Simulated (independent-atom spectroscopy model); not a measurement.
**X-ray reflectivity of NiO / SrTiO₃**

Model calculation of the specular X-ray reflectivity by Parratt recursion with Névot-Croce roughness and Henke factors; no beam divergence or background; θ is the grazing angle of incidence, not 2θ. Photon energy 8047.8 eV; layers from the top.

| layer | density (g/cm³) | thickness (nm) | roughness of its top (nm) |
| --- | --- | --- | --- |
| NiO | 6.48 | 2.64 | 0.54 |
| SrTiO₃ | 5.12 | substrate | 0.52 |

| θ (°) | log₁₀ R |
| --- | --- |
| 0.1 | -0.01 |
| 0.15 | -0.01 |
| 0.2 | -0.02 |
| 0.25 | -0.03 |
| 0.3 | -0.09 |
| 0.35 | -0.73 |
| 0.4 | -1.12 |
| 0.45 | -1.39 |
| 0.5 | -1.62 |
| 0.55 | -1.81 |
| 0.6 | -1.98 |
| 0.65 | -2.13 |
| 0.7 | -2.28 |
| 0.75 | -2.42 |
| 0.8 | -2.56 |
| 0.85 | -2.69 |
| 0.9 | -2.82 |
| 0.95 | -2.95 |
| 1 | -3.08 |
| 1.05 | -3.21 |
| 1.1 | -3.35 |
| 1.15 | -3.48 |
| 1.2 | -3.61 |
| 1.25 | -3.75 |
| 1.3 | -3.89 |
| 1.35 | -4.02 |
| 1.4 | -4.16 |
| 1.45 | -4.29 |
| 1.5 | -4.42 |
| 1.55 | -4.54 |
| 1.6 | -4.66 |
| 1.65 | -4.77 |
| 1.7 | -4.86 |
| 1.75 | -4.95 |
| 1.8 | -5.03 |
| 1.85 | -5.10 |
| 1.9 | -5.16 |
| 1.95 | -5.22 |
| 2 | -5.28 |
| 2.05 | -5.34 |
| 2.1 | -5.41 |
| 2.15 | -5.47 |
| 2.2 | -5.54 |
| 2.25 | -5.61 |
| 2.3 | -5.69 |
| 2.35 | -5.77 |
| 2.4 | -5.86 |
| 2.45 | -5.95 |
| 2.5 | -6.04 |
| 2.55 | -6.14 |
| 2.6 | -6.25 |
| 2.65 | -6.36 |
| 2.7 | -6.48 |
| 2.75 | -6.60 |
| 2.8 | -6.73 |
| 2.85 | -6.86 |
| 2.9 | -6.99 |
| 2.95 | -7.13 |
| 3 | -7.28 |
| 3.05 | -7.42 |

The reflectivity stays below one half from 0.35° on. Away from its ends the grid shows no minima deeper than 0.02 in log₁₀ R, and log₁₀ R is -7.4 at 3.05°.
